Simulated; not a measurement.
RbLaS2: reading a single point

```
La S Rb
1.0
     4.25441    0.00000    0.00000
    -2.12720    3.68442    0.00000
    -2.12720    1.22814    7.56932
La S Rb
1 2 1
Direct
  0.50000 0.50000 0.50000
  0.23370 0.76630 0.70110
  0.76630 0.23370 0.29890
  0.00000 0.00000 0.00000
```

The numbers come from plane-wave PAW DFT: r2SCAN, no spin polarisation, 500 eV, 7×7×7 Γ-centred k points, gaussian occupations (width 0.2689 eV). Nothing was relaxed.

Electronic structure: The gap is 2.95 eV, indirect (the least direct gap found is 3.13 eV).
Formation energy: -2.18 eV an atom against the elements' usual phases (free molecules for gases, crystals otherwise, with no correction for O₂ or N₂), so it is bound against them; other compounds may still compete. Relaxing would lower it.
Forces: The largest is on S3 (and as large on other atoms): 0.10 eV/Å, components (0.00, 0.00, -0.10). It makes 122° with the line to a nearest neighbour, La1 at 2.89 Å.
Contacts: La–S at 2.89 Å: least valence density 0.28 e/Å³ and ELF 0.23 there. S–Rb at 3.34 Å: least valence density 0.08 e/Å³ and ELF 0.05 there, a closed-shell (ionic or weak) contact. These are pseudo-fields; inside the PAW spheres they differ from the all-electron ones.

Origin: a database entry at a rescaled volume. 

Cost: the run behind this (4 atoms in its input) took 55 s of wall time on one thread (processor not recorded). The program was a development build.
